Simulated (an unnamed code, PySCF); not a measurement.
Data sheet of CH2I2 (SMILES ICI)

**Molecular properties.** Dipole moment: 1.15 D (M06-2X/def2-TZVPD, PySCF) [1]. Dipole moment: 1.18 D (r2SCAN/def2-TZVPD, PySCF) [2]. Highest occupied level: -8.52 eV (M06-2X/def2-TZVPD, PySCF) [1]. Highest occupied level: -6.59 eV (r2SCAN/def2-TZVPD, PySCF) [2]. Mean static polarisability: 83.4 bohr³ (M06-2X/def2-TZVPD, PySCF) [1]. Mean static polarisability: 86.7 bohr³ (r2SCAN/def2-TZVPD, PySCF) [2]. Orbital gap: 7.28 eV (M06-2X/def2-TZVPD, PySCF) [1]. Orbital gap: 3.78 eV (r2SCAN/def2-TZVPD, PySCF) [2]. Atomisation energy: 323.9 kcal/mol (CCSD(T)/CBS(def2-TZVPP,def2-QZVPP) + [CCSDT(Q) - CCSD(T)]/def2-SVP, the unnamed code) [3].

[1] gas phase, geometry PBE0-D3(BJ)/def2-SVP. [2] gas phase, geometry TPSSh-D3(BJ)/def2-SVP. [3] electronic, to ground-state atoms. No spin-orbit coupling.

Levels differ between rows, so values are not all on one footing.
